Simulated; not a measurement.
Relaxed-ion elastic tensor of WC (rock salt, Fm-3m) in GPa (Voigt order), plane-wave PAW LDA; density 16.10 g/cm³, 10.10 Å³ per atom.

```tsv
	1	2	3	4	5	6
1	842	187	187	0.0	0.0	0.0
2	187	842	187	0.0	0.0	0.0
3	187	187	842	0.0	0.0	0.0
4	0.0	0.0	0.0	126	0.0	0.0
5	0.0	0.0	0.0	0.0	126	0.0
6	0.0	0.0	0.0	0.0	0.0	126
```

Problem. Is the crystal mechanically stable?

Solution. Yes: the smallest eigenvalue of C is 126 GPa.

Problem. Work out the Voigt, Reuss and Hill averages.

Solution. K_V = 406, K_R = 406, K_H = 406; G_V = 207, G_R = 167, G_H = 187 GPa.

Problem. Give Young's modulus, Poisson's ratio, Pugh's ratio and the universal anisotropy index.

Solution. E = 9KG/(3K + G) = 486 GPa; ν = 0.30; K/G = 2.17 (ductile by the Pugh limit of 1.75); A_U = 5G_V/G_R + K_V/K_R − 6 = 1.17.

Problem. Estimate the sound speeds and the Debye temperature.

Solution. v_l = √((K + 4G/3)/ρ) = 6380 m/s, v_t = √(G/ρ) = 3410 m/s, mean 3810 m/s; Θ = (h/k)(3n/4πV)^(1/3) v_m = 524 K.

Problem. Give the Zener ratio and Young's modulus along [100], [110] and [111].

Solution. A = 2C44/(C11 − C12) = 0.39; 1/E = S11 − 2(S11 − S12 − S44/2)Γ with Γ = 0, 1/4, 1/3 gives 774, 399, 343 GPa.

Problem. Solve the Christoffel equation for the three sound speeds along [100], [110], [111].

Solution. Eigenvalues of C_ijkl n_j n_l equal ρv². In km/s, slowest first: [100] 2.80, 2.80, 7.23; [110] 2.80, 4.51, 6.31; [111] 4.02, 4.02, 5.97.

The first step of the workflow began from a Materials Project structure, measured or hypothetical; the Crystallography Open Database copy checked does not list it. It is not the phase usual at ambient conditions (space group No. 187). The LDA relaxation kept the symmetry of its start; whether a distortion lowers the energy is not shown. No spin polarisation was allowed. Its formation energy is positive at this level, so the cell may be metastable or incomplete. As this level gives no gap, shear constants depend on the k-mesh and smearing (Fermi–Dirac, 0.1 eV here). Spin–orbit coupling is left out wherever it is not named.

Potentials: the earlier of the program's two PAW sets. The files were generated under PBE; for other functionals the program regenerates the frozen cores, and for LDA and PBEsol the local potential too.
